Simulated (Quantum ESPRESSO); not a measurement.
```xyz
6
Lattice="7.1082 0.0000 0.0000 0.0000 7.1082 0.0000 0.0000 0.0000 4.6756" Properties=species:S:1:pos:R:3 pbc="T T T"
Sr     0.0000     0.0000     0.0000
Sr     3.5541     3.5541     2.3378
Br     2.1598     2.1598     0.0000
Br     4.9484     4.9484     0.0000
Br     1.3943     5.7139     2.3378
Br     5.7139     1.3943     2.3378
```
The geometry is a computed Materials Project entry, not a measured one. It is SrBr2 in P4₂/mnm; whether this form has been observed was not checked. Stability against distortions was not tested.

A lattice sum over point charges, one formal value an element (Sr +2, Br -1), with no Sternheimer factor, costs far less than a self-consistent run. Taken along the main axis of each site's self-consistent tensor, it gives:

```tsv
site	V along that axis, point charges (a.u.)
Br (atoms 3, 4, 5, 6)	-0.025
```

Question: How do the values of the PAW reconstruction of the field gradient on a scalar-relativistic PBE ground state (a modified build of Quantum ESPRESSO, JTH datasets) compare?

Answer: 
| site | Vzz, PAW (a.u.) | PAW over point charges |
|---|---|---|
| Br | -0.977 | 39 |
  Cores are frozen. Against all-electron runs on small test molecules, this scheme's |Vzz| missed by −5 % on Br. Sr had no test against all-electron runs. Where η passes 0.9 the sign of Vzz means little.
